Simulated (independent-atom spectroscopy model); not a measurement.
Calculated: specular X-ray reflectivity by Parratt recursion with Névot-Croce roughness and Henke factors; no beam divergence or background; θ is the grazing angle of incidence, not 2θ. Photon energy 8047.8 eV (λ = 1.5406 Å).

Problem. A film of VO₂ lies on MgO (density 3.58 g/cm³, roughness 0.28 nm). What thickness, density and surface roughness give this curve?

(θ (°), log₁₀ R): (0.090, -0.02), (0.130, -0.03), (0.170, -0.04), (0.210, -0.06), (0.250, -0.10), (0.290, -0.43), (0.330, -1.02), (0.370, -1.42), (0.410, -1.58), (0.450, -1.84), (0.490, -2.14), (0.530, -2.28), (0.570, -2.36), (0.610, -2.53), (0.650, -2.77), (0.690, -2.91), (0.730, -2.95), (0.770, -3.04), (0.810, -3.23), (0.850, -3.42), (0.890, -3.48), (0.930, -3.50), (0.970, -3.61), (1.010, -3.82), (1.050, -3.97), (1.090, -3.97), (1.130, -3.99), (1.170, -4.14), (1.210, -4.37), (1.250, -4.47), (1.290, -4.43), (1.330, -4.47), (1.370, -4.65), (1.410, -4.89), (1.450, -4.95), (1.490, -4.87), (1.530, -4.93), (1.570, -5.15), (1.610, -5.43), (1.650, -5.41), (1.690, -5.31), (1.730, -5.39), (1.770, -5.68), (1.810, -5.98), (1.850, -5.85), (1.890, -5.74), (1.930, -5.85), (1.970, -6.23), (2.010, -6.56), (2.050, -6.29), (2.090, -6.16), (2.130, -6.32), (2.170, -6.83), (2.210, -7.17), (2.250, -6.70), (2.290, -6.58), (2.330, -6.80), (2.370, -7.51), (2.410, -7.75), (2.450, -7.09)

Solution. The curve was made with thickness 22.5 nm, density 4.02 g/cm³ and roughness 0.68 nm. In a fit the fringe spacing fixes the thickness, the fringe contrast, and the critical angle where the film's is the higher one, the density, and the decay at high angle the roughness. Three successive clear minima on this grid, from 2.01° to 2.41°, give λ/(2Δsin θ) ≈ 22 nm without a refraction correction.
